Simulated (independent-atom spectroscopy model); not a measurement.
Calculated by the mixture rule from the Elam, Ravel and Sieber tables (narrow beam).

Question: What fraction of a narrow beam of 50 keV photons passes 0.066 mm of Th₇Co₃ (density 11.82 g/cm³)?

Answer: The formula mass is 1801 g/mol (xraylib weights).

```csv
element,atoms,mass fraction,μ/ρ (cm²/g),product
Th,7,0.9018,10.52,9.486
Co,3,0.0982,2.144,0.2105
```

The sum is μ/ρ = 9.697 cm²/g, so μ = 114.6 cm⁻¹ and the transmission is exp(−μt) = 0.469.
